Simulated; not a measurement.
Question: Each is relaxed and computed with DFT-PBEsol with PAW potentials. Which is the only one with a gap?
A) Cu3Sb, P6/mmm (Sb on 1a, Cu on 1b, Cu on 2c)
B) InP, P6_422 (In on 3c, P on 3d)
C) CuI, P6_422 (Cu on 3c, I on 3d)
D) BP, P6_422 (B on 3c, P on 3d)

Answer: C, CuI, P6_422 (Cu on 3c, I on 3d). CuI: gap 0.65 eV (indirect); BP: metal; Cu3Sb: metal; InP: metal. Typed or built starts, not in the databases checked: CuI, P6_422 (Cu on 3c, I on 3d); BP, P6_422 (B on 3c, P on 3d); Cu3Sb, P6/mmm (Sb on 1a, Cu on 1b, Cu on 2c); InP, P6_422 (In on 3c, P on 3d). Not the usual ambient phase: CuI, P6_422 (Cu on 3c, I on 3d); BP, P6_422 (B on 3c, P on 3d); InP, P6_422 (In on 3c, P on 3d). Began spin-polarised and lost the moments: CuI, P6_422 (Cu on 3c, I on 3d). Unstable at this level: Cu3Sb, P6/mmm (Sb on 1a, Cu on 1b, Cu on 2c). All cells were relaxed under the symmetry of their starts (and spin orders); stability against distortions was not tested throughout. Rows with no word on spin ran without spin polarisation. Spin–orbit coupling is left out wherever it is not named.

Potentials: the earlier of the program's two PAW sets. The files were generated under PBE; for other functionals the program regenerates the frozen cores, and for LDA and PBEsol the local potential too.
